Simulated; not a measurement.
Clean, relaxed (001) surface of B2Ru, space group Pmmn (No. 59) (top face towards +c; atoms held fixed, by place in the list: 1, 2, 3, 4, 5, 6):

```xyz
12
Lattice="2.8770 0.0000 0.0000 0.0000 4.6521 0.0000 0.0000 0.0000 23.9976" Properties=species:S:1:pos:R:3 pbc="T T T"
B     1.4385    3.2368    8.5000
B     1.4385    1.4153    8.5000
Ru    0.0000    0.0000    9.3579
Ru    1.4385    2.3261   10.5886
B     0.0000    0.9108   11.4465
B     0.0000    3.7413   11.4465
B     1.4385    3.2379   12.5687
B     1.4385    1.4142   12.5687
Ru    0.0000    0.0000   13.3708
Ru    1.4385    2.3261   14.6236
B     0.0000    0.8463   15.4492
B     0.0000    3.8058   15.4492
```

These are results of an electronic-structure code, DFT PBE, scalar-relativistic, plane waves, PAW, not measurements. Cutoff 420 eV; k points 10×6×1 on the computed 12-atom cell (Γ-centred); Gaussian smearing, width 0.10 eV; no spin polarisation. A dipole correction removes the field between periodic images along c.

C (atom) is put at the hollow (B-B) at (0.50, 0.00), 0.4 Å under the top layer site, one adsorbate per 13.4 Å², and relaxed. E_ads counts from the clean slab and the free adsorbate (spin-polarised where it has unpaired electrons); negative means bound. Heights count from the highest slab atom after relaxation. Bonded neighbours lie within 1.25 times the sum of covalent radii (1.35 for H) and, on that scale, within 12 % of the closest. With the adsorbate the cell is lengthened along c to keep the vacuum.

Question: How strongly does it bind, and where does its anchoring atom end?

Answer: -6.46 eV; at (0.50, 0.00), 6 bonded neighbours (B and Ru).

Question: How high does its anchoring atom sit over the highest slab atom, and what is the shortest contact with the surface?

Answer: 0.40 Å; C–B 1.72 Å.

Question: The clean face has a work function of 5.79 eV. How does the adsorbate change it?

Answer: By -1.18 eV.

Each end is the local minimum or symmetric point that its start leads to. The slab is only 7.0 Å thick, so the energies aren't converged with thickness.

Cost: 4 runs of about 23 core-minutes in all, on Intel Xeon 6975P-C (Granite Rapids) (shared hosts).